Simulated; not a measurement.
SrS:
```
CELL_PARAMETERS angstrom
      0.00000     3.01776     3.01776
      3.01776     0.00000     3.01776
      3.01776     3.01776     0.00000
ATOMIC_POSITIONS crystal
  Sr 0.00000 0.00000 0.00000
  S  0.50000 0.50000 0.50000
```

Relaxed with HSE06.

### Question
Give the Bader charges and basin volumes of the independent atoms, plane-wave PAW HSE06.

### Answer


```
atom  Bader charge (e)  Bader volume (Å³)
----  ----------------  -----------------
Sr1              +1.53               19.0
S2               -1.53               36.0
```

Space group Fm-3m (rock salt). The cell was relaxed with HSE06 under the symmetry of its start.

Potentials: the later of the program's two PAW sets.
